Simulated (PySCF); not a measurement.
A molecule has these computed properties:

- highest occupied level (PBE0/def2-TZVP, PySCF; gas phase, geometry PBE0-D3(BJ)/def2-SVP): -20.39 eV
- mean static polarisability (PBE0/def2-TZVP, PySCF; gas phase, geometry PBE0-D3(BJ)/def2-SVP): 28.4 bohr³
- orbital gap (M06-2X/def2-TZVP, PySCF; gas phase, geometry B3LYP-D3(BJ)/def2-SVP): 11.15 eV
- highest occupied level (M06-2X/def2-TZVP, PySCF; gas phase, geometry B3LYP-D3(BJ)/def2-SVP): -22.53 eV
- orbital gap (PBE/def2-TZVP, PySCF; gas phase, geometry B3LYP-D3(BJ)/def2-SVP): 5.12 eV
- orbital gap (PBE0/def2-TZVP, PySCF; gas phase, geometry PBE0-D3(BJ)/def2-SVP): 8.04 eV
- mean static polarisability (PBE/def2-TZVP, PySCF; gas phase, geometry B3LYP-D3(BJ)/def2-SVP): 29.9 bohr³
- mean static polarisability (M06-2X/def2-TZVP, PySCF; gas phase, geometry B3LYP-D3(BJ)/def2-SVP): 28.3 bohr³
- highest occupied level (PBE/def2-TZVP, PySCF; gas phase, geometry B3LYP-D3(BJ)/def2-SVP): -18.23 eV

To which candidate do these values belong?
(A) CH4ClFSi (SMILES FC[SiH2]Cl)
(B) F4V+ (SMILES [F][V+]([F])([F])[F])
(C) CH4F3MoNO (SMILES C[N]=[Mo]([OH])([F])([F])[F])
(D) H5Cl2FSi3 (SMILES F[SiH2][SiH2][SiH](Cl)Cl)

B, F4V+ (SMILES [F][V+]([F])([F])[F]). The others differ: CH4ClFSi (SMILES FC[SiH2]Cl) has highest occupied level -7.21 eV (PBE/def2-TZVP, PySCF; gas phase, geometry ωB97X-D3(BJ)/def2-SVP) and orbital gap 6.34 eV (PBE/def2-TZVP, PySCF; gas phase, geometry ωB97X-D3(BJ)/def2-SVP); CH4F3MoNO (SMILES C[N]=[Mo]([OH])([F])([F])[F]) has highest occupied level -7.57 eV (PBE/def2-TZVP, PySCF) and highest occupied level -9.15 eV (PBE0/def2-TZVP, PySCF; gas phase, geometry B3LYP-D3(BJ)/def2-SVP); H5Cl2FSi3 (SMILES F[SiH2][SiH2][SiH](Cl)Cl) has highest occupied level -7.02 eV (PBE/def2-TZVP, PySCF) and highest occupied level -8.19 eV (PBE0/def2-TZVP, PySCF; gas phase, geometry B3LYP-D3(BJ)/def2-SVP).
